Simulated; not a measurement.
According to PBE in a plane-wave PAW code, FeTe2 in the orthorhombic phase (Pnnm; Fe on 2a, Te on 4g) relaxes to a = 5.257 Å, b = 6.257 Å, c = 3.896 Å. Fe has 6 nearest neighbours from 2.56 Å (octahedral). Its formation energy from the elements is -0.17 eV/atom, with no fitted shifts.

The Kohn–Sham gap is 0.07 eV (indirect).

The workflow started from a Materials Project entry (that database holds measured and hypothetical structures alike); the Crystallography Open Database files this formula in space group No. 58, but the cells were not matched. Whether it is the stable phase at ambient conditions was not checked. Symmetry was held in the PBE relaxation; whether a distortion lowers the energy is not shown. The run is not spin-polarised. The references are the lowest solids computed at this level, not always the standard phases. Scalar-relativistic: spin–orbit coupling is off unless named, which matters more the heavier the elements.

Potentials: the later of the program's two PAW sets.
